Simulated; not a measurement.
Relaxed-ion elastic tensor of B₂O₃ in space group P3_121 (No. 152; B on 6c, O on 6c, O on 3a) in GPa (Voigt order), plane-wave PAW r²SCAN; density 2.53 g/cm³, 9.14 Å³ per atom.

```json
[
 {"": "1", "1": "172", "2": "45.8", "3": "11.0", "4": "-13.7", "5": "0.0", "6": "0.0"},
 {"": "2", "1": "45.8", "2": "172", "3": "11.0", "4": "13.7", "5": "0.0", "6": "0.0"},
 {"": "3", "1": "11.0", "2": "11.0", "3": "58.6", "4": "0.0", "5": "0.0", "6": "0.0"},
 {"": "4", "1": "-13.7", "2": "13.7", "3": "0.0", "4": "47.4", "5": "0.0", "6": "0.0"},
 {"": "5", "1": "0.0", "2": "0.0", "3": "0.0", "4": "0.0", "5": "47.4", "6": "-13.7"},
 {"": "6", "1": "0.0", "2": "0.0", "3": "0.0", "4": "0.0", "5": "-13.7", "6": "63.4"}
]
```

Question: Is the crystal mechanically stable?

Answer: Yes: the smallest eigenvalue of C is 39.5 GPa.

Question: Work out the Voigt, Reuss and Hill averages.

Answer: K_V = 59.9, K_R = 43.0, K_H = 51.5; G_V = 54.0, G_R = 46.6, G_H = 50.3 GPa.

Question: Give Young's modulus, Poisson's ratio, Pugh's ratio and the universal anisotropy index.

Answer: E = 9KG/(3K + G) = 114 GPa; ν = 0.13; K/G = 1.02 (brittle by the Pugh limit of 1.75); A_U = 5G_V/G_R + K_V/K_R − 6 = 1.19.

Question: Estimate the sound speeds and the Debye temperature.

Answer: v_l = √((K + 4G/3)/ρ) = 6850 m/s, v_t = √(G/ρ) = 4460 m/s, mean 4890 m/s; Θ = (h/k)(3n/4πV)^(1/3) v_m = 696 K.

Question: Solve the Christoffel equation for the three sound speeds along x, y, z.

Answer: Eigenvalues of C_ijkl n_j n_l equal ρv² (piezoelectric stiffening left out). In km/s, slowest first: x 3.95, 5.31, 8.26; y 4.26, 5.01, 8.29; z 4.33, 4.33, 4.81.

Question: How much does each axis shrink under pressure?

Answer: Linear compressibilities β_i = Σ_j S_ij (j = 1 to 3): x 3.8, y 3.8, z 16 per TPa.

The first step of the workflow began from a Materials Project structure, measured or hypothetical; the Crystallography Open Database files this formula in space group No. 152, but the cells were not matched. Its standing as an ambient phase is unchecked. The r²SCAN relaxation kept the symmetry of its start; whether a distortion lowers the energy is not shown.

Potentials: the later of the program's two PAW sets.
